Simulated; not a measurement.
Consider the following.

SiO2:
```cif
data_O8Si4
_chemical_formula_sum 'Si4 O8'
_space_group_name_H-M_alt 'P41212'
_space_group_IT_number 92
_space_group_name_Hall 'P 4abw 2nw'
_cell_length_a 5.02806
_cell_length_b 5.02806
_cell_length_c 7.00967
_cell_angle_alpha 90.000
_cell_angle_beta 90.000
_cell_angle_gamma 90.000
loop_
_atom_site_label
_atom_site_type_symbol
_atom_site_symmetry_multiplicity
_atom_site_Wyckoff_symbol
_atom_site_fract_x
_atom_site_fract_y
_atom_site_fract_z
_atom_site_occupancy
Si1 Si 4 a 0.29808 0.29808 0.00000 1
O1 O 8 b 0.23958 0.10196 0.17836 1
```

This is the PBEsol-relaxed structure.

Task: All from DFT-PBEsol with PAW potentials, unless another level is named. Predict the Born charges (a third of the trace).

Result: Si +3.34, O -1.67 e.

Task: Give the electronic dielectric constant ε∞ (DFPT).

Result: 2.28 (xx = yy), 2.27 (zz).

Space group P4_12_12. The cell was relaxed with PBEsol under the symmetry of its start.

Potentials: the earlier of the program's two PAW sets. The files were generated under PBE; for other functionals the program regenerates the frozen cores, and for LDA and PBEsol the local potential too.
